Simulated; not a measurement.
Cu Kα1 powder pattern (kinematic, no thermal factors).
2θ (°) (relative intensity): 14.42 (9), 21.15 (13), 24.63 (10), 28.19 (12), 28.27 (31), 29.07 (7), 29.13 (25), 29.58 (100), 31.87 (10), 35.46 (10), 35.85 (6), 40.35 (22), 40.94 (13), 41.00 (16), 41.05 (20), 41.95 (6), 43.06 (3), 44.23 (3), 45.94 (5), 46.05 (4), 46.27 (6), 47.80 (10), 47.90 (5), 48.92 (7), 50.50 (3), 50.77 (4), 50.87 (16), 53.28 (3), 53.33 (4), 54.74 (10), 54.83 (2), 56.31 (17), 58.48 (4), 58.83 (4), 59.58 (2), 59.66 (6), 60.40 (4), 60.57 (4), 61.41 (3), 62.82 (2), 62.96 (1), 65.18 (6), 66.16 (2), 66.53 (5), 66.62 (1), 66.65 (4), 66.81 (2), 67.90 (1), 68.00 (4), 68.12 (2), 70.20 (5), 70.41 (2), 70.53 (2), 71.49 (2), 71.57 (6), 73.73 (2), 73.85 (3), 74.47 (1), 75.04 (1), 75.90 (1), 77.24 (2), 77.47 (2), 77.72 (3), 78.50 (2), 79.56 (6), 81.15 (2), 82.86 (2), 83.07 (1), 84.10 (1), 84.61 (1), 84.65 (3), 87.23 (1), 87.68 (2), 88.17 (5), 88.40 (4), 88.77 (2), 88.92 (2), 89.04 (1)

The pattern is computed from a structure relaxed with DFT PBE, scalar-relativistic, plane waves, PAW. No spin polarisation. Its elements are Cd, P.

Problem. Give the structure.

Solution. Cd3P2.
Space group Aea2 (No. 41). a = 12.277 Å, b = 6.326 Å, c = 6.308 Å, α = 90.00°, β = 90.00°, γ = 90.00°
```
atom  site  symmetry       x       y       z
  Cd    4a       ..2  0.5000  0.0000  0.9666
  Cd    8b         1  0.2020  0.0807  0.9062
   P    8b         1  0.3808  0.2530  0.7346
```

A pattern alone doesn't exclude other cells with like lines; this is the one computed.

The cell was found from a structure generator's guess, not taken from experiment.

Wall time of the runs with 10 atoms in the input, where recorded: PBE cell relaxation, 70 s; PBE single point, 2.8 min. They ran on 4 threads of Arm Neoverse V2. Launch command: `dft run input.yaml --threads 4 --pin off --max-ram 8192MiB --backend cpu --events-out ev --progress --plain --runs-dir out`. This isn't a like-for-like benchmark. The hosts were shared with other jobs. The program was a development build.
